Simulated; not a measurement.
Question: Each is relaxed and computed with PBEsol in a plane-wave PAW code. Which alone has a direct gap?
(A) AlN, rock salt
(B) AlBN2, P3m1 (B on 1b, N on 1b, Al on 1c, N on 1c)
(C) Al3GaN4, P3m1 (Pearson symbol hP8)
(D) SiBCN, R3m (B on 3a, N on 3a, Si on 3a, C on 3a)

Answer: C, Al3GaN4, P3m1 (Pearson symbol hP8). Al3GaN4: gap 3.28 eV (direct); AlBN2: gap 4.04 eV (indirect); SiBCN: gap 0.14 eV (indirect); AlN: gap 4.55 eV (indirect). Typed or built starts, not in the databases checked: Al3GaN4, P3m1 (Pearson symbol hP8); AlBN2, P3m1 (B on 1b, N on 1b, Al on 1c, N on 1c); SiBCN, R3m (B on 3a, N on 3a, Si on 3a, C on 3a). Not the usual ambient phase: AlN, rock salt. All cells were relaxed under the symmetry of their starts (and spin orders); stability against distortions was not tested throughout. Scalar-relativistic: spin–orbit coupling is off unless named, which matters more the heavier the elements.

Potentials: the earlier of the program's two PAW sets. The files were generated under PBE; for other functionals the program regenerates the frozen cores, and for LDA and PBEsol the local potential too.
